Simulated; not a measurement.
BP:
```xyz
2
Lattice="0.0000 2.1443 2.1443 2.1443 0.0000 2.1443 2.1443 2.1443 0.0000" Properties=species:S:1:pos:R:3 pbc="T T T"
P      0.0000     0.0000     0.0000
B      2.1443     2.1443     2.1443
```

Relaxed with PBEsol. Special points in fractions of this cell's reciprocal vectors: Γ (0.000, 0.000, 0.000); X (0.500, 0.000, 0.500); U (0.625, 0.250, 0.625); K (0.375, 0.375, 0.750); L (0.500, 0.500, 0.500); W (0.500, 0.250, 0.750).

Question: List the band energies nearest the Fermi level at these points for DFT-PBEsol with PAW potentials.

Answer: In eV from the Fermi level; about four levels below and three above (degenerate sets whole), none deeper than 8.9 eV; points with the same levels are listed once.

```json
[
 {"k": "Γ", "below": "–", "above": "0.03 0.03 0.03"},
 {"k": "X", "below": "-4.34 -4.34 -2.72", "above": "2.39 12.28 12.28"},
 {"k": "U", "below": "-8.37 -8.32 -3.42 -0.35", "above": "6.89 7.83 11.27"},
 {"k": "L", "below": "–", "above": "0.60 0.60 1.19 1.19"},
 {"k": "W", "below": "-7.53 -7.53 -7.51", "above": "3.64 4.79 9.23 9.23"}
]
```

Space group Fm-3m (rock salt). The start of the workflow was typed in or built on a structure type; neither database checked (COD, Materials Project) lists it. It is not the phase usual at ambient conditions (space group No. 216). Symmetry was held in the PBEsol relaxation; of distortions, only those at the zone centre were tested. Its formation energy is positive at this level, so the cell may be metastable or incomplete.

Potentials: the earlier of the program's two PAW sets. The files were generated under PBE; for other functionals the program regenerates the frozen cores, and for LDA and PBEsol the local potential too.
